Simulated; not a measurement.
Sr₂ZrTiO₆ in space group P4/mmm (No. 123; Pearson symbol tP10) at seven volumes, plane-wave PAW PBEsol, shape and atoms relaxed at each. One row is withheld.

| V (Å³/atom) | P (GPa) |
|---|---|
| 11.822 | 19.86 |
| 12.212 | ? |
| 12.601 | 5.58 |
| 12.991 | 0.00 |
| 13.381 | -4.74 |
| 13.771 | -8.77 |
| 14.160 | -12.19 |

Task: Fit the shown pressures and predict the withheld one.

Result: P = (3/2)B₀(x^(7/2) − x^(5/2))[1 + (3/4)(B′ − 4)(x − 1)] with x = (V₀/V)^(2/3). Least squares on the six rows gives V₀ = 12.991 Å³/atom, B₀ = 171 GPa, B′ = 4.41. At V = 12.212, x = 1.0421 and P = 12.12 GPa. The run itself gave 12.14 GPa.

The start of the workflow was typed in or built on a structure type; neither database checked (COD, Materials Project) lists it. Its standing as an ambient phase is unchecked. The cell was relaxed with PBEsol under the symmetry of its start. At this level the phase is dynamically unstable (imaginary phonons). The workflow began spin-polarised and lost its moments.

Potentials: the earlier of the program's two PAW sets. The files were generated under PBE; for other functionals the program regenerates the frozen cores, and for LDA and PBEsol the local potential too.
